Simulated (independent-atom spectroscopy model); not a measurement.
Simulated ion backscattering from a thin film (Rutherford cross sections with L'Ecuyer screening, mean atomic weights, no energy loss or resonances); ideal resolution, and atoms about as light as the ion give no peak. Conditions: 2 MeV ⁴He ions, scattering angle 160°.

Task: Which composition gives this spectrum?

```tsv
energy (keV)	relative intensity
1288	100.0
1415	51.3
```

In this model the signal per atom, relative to the largest, is 0.650 for the peak at 1288, 1.00 for the peak at 1415.

A. Sc₅Cl₈
B. Sc₇Cl₁₀
C. ScCl
D. ScCl₃

Result: D. Assignments: 1288 Cl, 1415 Sc. Intensity over signal per atom gives Cl 100.0/0.650 ≈ 150, Sc 51.3/1.00 ≈ 51, in the ratio 3 : 1.
